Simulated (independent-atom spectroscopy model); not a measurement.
**Mg₅ZnN₄: ion backscattering**

Material: Mg₅ZnN₄, density 3.223 g/cm³ (from a DFT-relaxed cell). Simulated ion backscattering from a thin film (Rutherford cross sections with L'Ecuyer screening, mean atomic weights, no energy loss or resonances); ideal resolution, and atoms about as light as the ion give no peak.

Input settings:

```yaml
task: "rbs"
elements: ["Mg", "Zn", "N"]
counts: [5, 1, 4]
density: 3.223   # g/cm^3
ion: "H"
ion_energy: 0.2   # MeV
scattering_angle: 120   # deg
```

Conditions: 0.2 MeV ¹H ions, scattering angle 120°.

| energy (keV) | assignment | relative intensity | kinematic factor | cross section (b/sr) |
| --- | --- | --- | --- | --- |
| 161.1 | N | 22.1 | 0.8056 | 2.80 |
| 176.6 | Mg | 81.2 | 0.8830 | 8.22 |
| 191.0 | Zn | 100.0 | 0.9548 | 50.6 |
